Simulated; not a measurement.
Input file for the program:

Input:
```yaml
crystal:
  lattice:
    - [1.9847145116, -5.5587286437, 0.0]
    - [1.9847145116, 5.5587286437, 0.0]
    - [0.0, 0.0, 6.2169350008]
  atoms:
    - { symbol: Sn, position: [0.1583195175, 0.8416804825, 0.25] }
    - { symbol: Sn, position: [0.8416804825, 0.1583195175, 0.75] }
    - { symbol: Se, position: [0.8301695666, 0.1698304334, 0.25] }
    - { symbol: Se, position: [0.1698304334, 0.8301695666, 0.75] }
kpoints:
  mp_grid: { grid: [6, 6, 4] }
  band_path:
    path:
      - [[0.0, 0.0, 0.0], [-0.5, 0.5, 0.0], [-0.2818702266, 0.7181297734, 0.0]]  # Γ-Y-C_0
      - [[0.2818702266, 0.2818702266, 0.0], [0.0, 0.0, 0.0], [0.0, 0.0, 0.5], [0.2818702266, 0.2818702266, 0.5]]  # Σ_0-Γ-Z-A_0
      - [[-0.2818702266, 0.7181297734, 0.5], [-0.5, 0.5, 0.5], [-0.5, 0.5, 0.0]]  # E_0-T-Y
      - [[0.0, 0.0, 0.0], [0.0, 0.5, 0.0], [0.0, 0.5, 0.5], [0.0, 0.0, 0.5], [-0.5, 0.5, 0.5]]  # Γ-S-R-Z-T
      - [VBM, CBM]
    npoints: 6
basis: { xc_grid: 2 }
hamiltonian:
  xc: pbe
  dispersion: d3bj
  pseudopotentials: { kind: paw }
magnetization: { noncollinear: true, spin_orbit: true }
scf:
  n_extra_bands: 12
  convergence: { dr2_threshold: 0.0000000001 }
  occupations: { method: gaussian, width: 0.01 }
checkpoint: { write: soc.run }
output: { eigenvalues: true }
```

Output (shortened):

```
Pseudopotentials: kind: paw_fr
Pseudopotential: Sn, paw_fr, valence charge 14
Pseudopotential: Se, paw_fr, valence charge 16
Functional definition: PBE
non-collinear run that drives no moment, with spin-orbit …
Crystal: 4 atoms, lattice volume = 137.177 Å³
Basis set: ecut = 420 eV, 2653 PW (Γ), exchange–correlation on 80×80×90 points (8 copies of the dense FFT grid, shifted against one another)
Bands: 72, of which v1, the nominal top of the filled ones, is band 60 counted from 1 (59 counted from 0)
Symmetry: 8 space group operations + 8 with time reversal
k-points: 39 of 144
Projection manifold: j_resolved (fully-relativistic pseudo-atomic orbitals)
Initial density: superposition of atomic densities (chi_scale 0.1, normalization cell, long waves kept (reshape's long-wave potential 0.01 eV rms))
Initial wavefunctions: pseudopotential atomic-orbital guess
Eigensolver: davidson
Functional: x = pbe(κ = 0.804, μ = 0.2195149727645171), c = pbe(β = 0.06672455060314922)
SCF iter   1: F=—  HF=-22994.163211 eV  |F-HF|=—  |Δ(HF+E_count)|=         —  Δρ=2.53e-2  dr2=1.10e0  dr2_m=0.00e0 (ungated)  ethr=3.10e-3  |M|=0.00e0 ∫|m|=0.00e0 μB  |m|>n=0.0e0 m-floor=0.0e0 τ_xc=0.0e0  β_m=0.30  ⟨swp⟩=6.7  Hψ=5997  notcnv=0  defer=18
all-band conjugate gradients solve this SCF's bands
preconditioner: auto → Resta (q_TF=auto, 2.377 Å⁻¹)
spin=Noncollinear: Resta preconditioning applied to the charge; magnetization (m_x, m_y, m_z) channels mix plain (no charge-response kernel on spin).
SCF iter   2: F=—  HF=-22993.946598 eV  |F-HF|=—  |Δ(HF+E_count)|=   2.17e-1  Δρ=1.71e-2  dr2=4.43e-1  dr2_m=0.00e0 (ungated)  ethr=1.84e-3  |M|=0.00e0 ∫|m|=0.00e0 μB  |m|>n=0.0e0 m-floor=0.0e0 τ_xc=0.0e0  β_m=0.54  ⟨swp⟩=2.0  Hψ=1753  notcnv=0  defer=238
SCF iter   3: F=—  HF=-22993.820217 eV  |F-HF|=—  |Δ(HF+E_count)|=   1.26e-1  Δρ=5.22e-3  dr2=4.28e-2  dr2_m=0.00e0 (ungated)  ethr=7.39e-4  |M|=0.00e0 ∫|m|=0.00e0 μB  |m|>n=0.0e0 m-floor=0.0e0 τ_xc=0.0e0  β_m=0.66  ⟨swp⟩=3.7  Hψ=2230  notcnv=0  defer=238
SCF iter   4: F=—  HF=-22993.816200 eV  |F-HF|=—  |Δ(HF+E_count)|=   4.02e-3  Δρ=1.12e-3  dr2=4.69e-3  dr2_m=0.00e0 (ungated)  ethr=7.14e-5  |M|=0.00e0 ∫|m|=0.00e0 μB  |m|>n=0.0e0 m-floor=0.0e0 τ_xc=0.0e0  β_m=0.68  ⟨swp⟩=3.0  Hψ=2571  notcnv=0  defer=238
SCF iter   5: F=—  HF=-22993.817974 eV  |F-HF|=—  |Δ(HF+E_count)|=   1.77e-3  Δρ=6.28e-4  dr2=9.04e-4  dr2_m=0.00e0 (ungated)  ethr=7.81e-6  |M|=0.00e0 ∫|m|=0.00e0 μB  |m|>n=0.0e0 m-floor=0.0e0 τ_xc=0.0e0  β_m=0.84  ⟨swp⟩=2.5  Hψ=2175  notcnv=0  defer=238
SCF iter   6: F=—  HF=-22993.819441 eV  |F-HF|=—  |Δ(HF+E_count)|=   1.47e-3  Δρ=1.61e-4  dr2=3.95e-5  dr2_m=0.00e0 (ungated)  ethr=1.51e-6  |M|=0.00e0 ∫|m|=0.00e0 μB  |m|>n=0.0e0 m-floor=0.0e0 τ_xc=0.0e0  β_m=0.87  ⟨swp⟩=2.3  Hψ=1780  notcnv=0  defer=238
SCF iter   7: F=—  HF=-22993.819567 eV  |F-HF|=—  |Δ(HF+E_count)|=   1.26e-4  Δρ=5.08e-5  dr2=4.33e-6  dr2_m=0.00e0 (ungated)  ethr=6.58e-8  |M|=0.00e0 ∫|m|=0.00e0 μB  |m|>n=0.0e0 m-floor=0.0e0 τ_xc=0.0e0  β_m=0.93  ⟨swp⟩=2.0  Hψ=2145  notcnv=0  defer=238
SCF iter   8: F=—  HF=-22993.819546 eV  |F-HF|=—  |Δ(HF+E_count)|=   2.16e-5  Δρ=1.11e-5  dr2=2.43e-7  dr2_m=0.00e0 (ungated)  ethr=7.21e-9  |M|=0.00e0 ∫|m|=0.00e0 μB  |m|>n=0.0e0 m-floor=0.0e0 τ_xc=0.0e0  β_m=0.97  ⟨swp⟩=2.2  Hψ=1814  notcnv=0  defer=238
SCF iter  12: F=-22993.819547 eV  HF=-22993.819547 eV  |F-HF|=4.73e-11  |Δ(HF+E_count)|=  4.98e-10  Δρ=7.00e-8  dr2=8.81e-12  dr2_m=0.00e0 (ungated)  ethr=1.00e-12  |M|=0.00e0 ∫|m|=0.00e0 μB  |m|>n=0.0e0 m-floor=0.0e0 τ_xc=0.0e0  ⟨swp⟩=9.8  Hψ=5776  notcnv=0
WARN: dispersion: an atom stands within reach of a switch of its C6 between two reference coordination numbers of its element …
SCF 1 converged in 12 iterations: F = -22993.819547 eV  dr2 = 8.81e-12
NSCF: frozen V_eff on 52 k-points
NSCF: frozen V_eff on 52 k-points
NSCF: frozen V_eff on 52 k-points
NSCF: frozen V_eff on 52 k-points
NSCF: frozen V_eff on 48 k-points
NSCF: frozen V_eff on 16 k-points
NSCF: frozen V_eff on 14 k-points
NSCF: frozen V_eff on 26 k-points
NSCF: frozen V_eff on 13 k-points
NSCF: frozen V_eff on 7 k-points
NSCF: frozen V_eff on 14 k-points
NSCF: frozen V_eff on 12 k-points
NSCF: frozen V_eff on 18 k-points
NSCF: frozen V_eff on 11 k-points
NSCF: frozen V_eff on 6 k-points
NSCF: frozen V_eff on 15 k-points
NSCF: frozen V_eff on 5 k-points
NSCF: frozen V_eff on 9 k-points
NSCF: frozen V_eff on 9 k-points
NSCF: frozen V_eff on 77 k-points
SCF converged after 12 iterations
Magnetization: |M| = 0.0000 μB,  M = (+0.0000, +0.0000, +0.0000) μB
Absolute magnetization: 0.0000 μB (∫|m|)
  site 0: m = (+0.0000, +0.0000, +0.0000) μB, |m| = 0.0000 μB  (R = 1.14 Å)
  site 1: m = (+0.0000, +0.0000, +0.0000) μB, |m| = 0.0000 μB  (R = 1.14 Å)
  site 2: m = (+0.0000, +0.0000, +0.0000) μB, |m| = 0.0000 μB  (R = 1.14 Å)
  site 3: m = (+0.0000, +0.0000, +0.0000) μB, |m| = 0.0000 μB  (R = 1.14 Å)
Free energy (F): -22993.819547 eV
Harris-Foulkes:  -22993.819547 eV  (|F-HF|=4.73e-11)
Internal energy: -22993.819547 eV  (E = F + TS)
E sigma→0 (E₀):  -22993.819547 eV
Fermi energy:    6.425281 eV
--- Per-component energies (eV) ---
  E_band       = -1110.340679
  E_kinetic    = 605.911953
  E_local      = -8114.037933  (includes V_loc(G=0)·N_el)
  E_nonlocal   = -1256.203571
  E_hartree    = 4152.487177
  E_xc         = -974.117141
  E_vxc        = -387.676127  (∫ρ·V_xc dr)
  E_paw        = -12094.340183  (= ΣΔE_a)
  E_vpaw       = -263.308054  (= ΣTr[D̂ρ^β])
  E_aug_tail   = -0.001199  (compensation charges beyond the density's cutoff)
  E_ewald      = -5312.352202
  E_disp       = -1.166447  (pairwise vdW)
  E_smearing   =  0.000000  (= −TS)
  E_closure    = 0.000000  (closes the sum)
  Σ components = -22993.819547   (vs F -22993.819547, Δ=0.00e0)
  [band-id]    e_kinetic+e_local+e_nonlocal+2·e_hartree+e_vxc+e_vpaw+e_augmentation_tail = -1110.340577   (vs E_band -1110.340679, Δ=1.02e-4)
--- Band table (eV; the first three rows and the last of 39) ---
  k-point 0: bands = ["-41.7274", "-41.7274", "-41.7274", "-41.7274", "-41.7216", "-41.7216", "-41.7216", "-41.7216", "-40.8342", "-40.8342", "-40.8342", "-40.8342", "-40.8318", "-40.8318", "-40.8317", "-40.8317", "-40.8265", "-40.8265", "-40.8265", "-40.8265", "-15.8749", "-15.8749", "-15.8742", "-15.8742", "-15.8336", "-15.8336", "-15.8314", "-15.8314", "-14.8496", "-14.8496", "-14.8443", "-14.8443", "-14.8130", "-14.8130", "-14.8043", "-14.8043", "-14.7913", "-14.7913", "-14.7901", "-14.7901", "-7.2312", "-7.2312", "-6.2604", "-6.2604", "-0.3179", "-0.3179", "0.6215", "0.6215", "1.3844", "1.3844", "2.9693", "2.9693", "3.9452", "3.9452", "4.1262", "4.1262", "4.6013", "4.6013", "4.9873", "4.9873", "8.1257", "8.1257", "9.2338", "9.2338", "9.4792", "9.4792", "9.7444", "9.7444", "10.5445", "10.5445", "10.8447", "10.8447"]
  k-point 1: bands = ["-41.7274", "-41.7274", "-41.7274", "-41.7274", "-41.7216", "-41.7216", "-41.7216", "-41.7216", "-40.8342", "-40.8342", "-40.8342", "-40.8342", "-40.8318", "-40.8318", "-40.8317", "-40.8317", "-40.8265", "-40.8265", "-40.8265", "-40.8265", "-15.8746", "-15.8746", "-15.8741", "-15.8741", "-15.8333", "-15.8333", "-15.8317", "-15.8317", "-14.8486", "-14.8486", "-14.8448", "-14.8448", "-14.8117", "-14.8117", "-14.8055", "-14.8055", "-14.7911", "-14.7911", "-14.7902", "-14.7902", "-7.1086", "-7.1086", "-6.4243", "-6.4243", "-0.5194", "-0.5194", "0.1818", "0.1818", "2.3387", "2.3387", "3.1156", "3.1156", "4.0805", "4.0805", "4.2767", "4.2767", "4.7690", "4.7690", "5.0354", "5.0354", "7.8578", "7.8578", "8.3029", "8.3029", "9.3192", "9.3192", "9.4614", "9.4614", "10.1057", "10.1057", "10.2888", "10.2888"]
  k-point 2: bands = ["-41.7274", "-41.7274", "-41.7274", "-41.7274", "-41.7216", "-41.7216", "-41.7216", "-41.7216", "-40.8342", "-40.8342", "-40.8342", "-40.8342", "-40.8318", "-40.8318", "-40.8318", "-40.8318", "-40.8265", "-40.8265", "-40.8265", "-40.8265", "-15.8742", "-15.8742", "-15.8742", "-15.8742", "-15.8324", "-15.8324", "-15.8324", "-15.8324", "-14.8464", "-14.8464", "-14.8464", "-14.8464", "-14.8085", "-14.8085", "-14.8085", "-14.8085", "-14.7906", "-14.7906", "-14.7906", "-14.7906", "-6.7871", "-6.7871", "-6.7871", "-6.7871", "-0.3965", "-0.3965", "-0.3965", "-0.3965", "3.4379", "3.4379", "3.4379", "3.4379", "4.3984", "4.3984", "4.3984", "4.3984", "4.6212", "4.6212", "4.6212", "4.6212", "7.9897", "7.9897", "7.9897", "7.9897", "8.6959", "8.6959", "8.6959", "8.6959", "9.6932", "9.6932", "9.6932", "9.6932"]
  k-point 38: bands = ["-41.7274", "-41.7274", "-41.7274", "-41.7274", "-41.7216", "-41.7216", "-41.7216", "-41.7216", "-40.8342", "-40.8342", "-40.8342", "-40.8342", "-40.8318", "-40.8318", "-40.8318", "-40.8318", "-40.8265", "-40.8265", "-40.8265", "-40.8265", "-15.8742", "-15.8742", "-15.8742", "-15.8742", "-15.8321", "-15.8321", "-15.8321", "-15.8321", "-14.8464", "-14.8464", "-14.8464", "-14.8464", "-14.8084", "-14.8084", "-14.8084", "-14.8084", "-14.7900", "-14.7900", "-14.7900", "-14.7900", "-6.7320", "-6.7320", "-6.7320", "-6.7320", "-0.9899", "-0.9899", "-0.9899", "-0.9899", "4.0651", "4.0651", "4.0651", "4.0651", "4.3233", "4.3233", "4.3233", "4.3233", "6.0474", "6.0474", "6.0474", "6.0474", "7.2740", "7.2740", "7.2740", "7.2740", "7.9739", "7.9739", "7.9739", "7.9739", "10.2738", "10.2738", "10.2738", "10.2738"]
  band table: 72 of 72 bands, residual norms ≤ 1.0e-3 eV
```

Cost: roughly 13 core-minutes on shared cores.

Space group Cmcm. This is a known high-temperature phase of the composition, computed here at zero pressure and temperature. Symmetry was held in the PBE+D3(BJ) relaxation. At this level the phase is dynamically unstable (imaginary phonons).

Potentials: the later of the program's two PAW sets.

The program is a plane-wave DFT code.
